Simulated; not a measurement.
One crystal and one scan (scan of one atom of the cell) at two levels, PBE (plane waves to 420 eV, PAW, scalar-relativistic) and r2SCAN (plane waves to 500 eV, PAW, scalar-relativistic), each from its own relaxed cell and on its own mesh. The cell shown is that of PBE.

hypothetical YbSi$_{2}$ (fluorite)

```yaml
crystal:
  lattice:
    - [0.00000, 3.22867, 3.22867]
    - [3.22867, 0.00000, 3.22867]
    - [3.22867, 3.22867, 0.00000]
  atoms:
    - { symbol: Yb, position: [0.00000, 0.00000, 0.00000] }
    - { symbol: Si, position: [0.25000, 0.25000, 0.25000] }
    - { symbol: Si, position: [0.75000, 0.75000, 0.75000] }
```

In this cell atom 1 (Yb, nearest neighbour Si at 2.796 Å; its periodic images, 4.6 Å or more away, move with it) is moved by s along Cartesian [110], unit vector (0.707, 0.707, 0.000); all other atoms and the cell stay fixed.

E stands for the smeared free energy. The PAW data are the program's earlier set. YbSi2 is run without spin polarisation. YbSi2 was placed on the fluorite prototype; in this space group it isn't among the measured cells at hand, so it is a hypothetical phase, unless it forms under other conditions. YbSi2 was relaxed with its symmetry unable to fall. The f-shell state is unchecked: a lower one may exist. With partly filled bands, energies and forces of such displacements shift with the k mesh and the smearing. Both scans cover s from -0.560 to 0.560 Å.

ΔE (meV/cell), each from the undisplaced structure of its own level:

```csv
s (Å),PBE,r2SCAN
-0.560,1556,withheld
-0.448,957,1009
-0.336,520,549
-0.224,225,237
-0.112,55,58
0.000,0,0
0.112,55,58
0.224,225,237
0.336,520,549
0.448,957,1009
0.560,1556,withheld
```

Q: Estimate the r2SCAN value at 0.560 from the PBE value there and the ratio of the two levels in the two nearest given rows on that side of the minimum.

A: At 0.448 and 0.336 the ratio r2SCAN/PBE averages 1.055, which gives 1.055 × 1556 = 1642 meV/cell. The calculation gives 1639 meV/cell, +5.3 % against PBE.

(A displaced cell: forces are minus the slopes of the energy, force constants its curvatures, and phonons follow from these.)
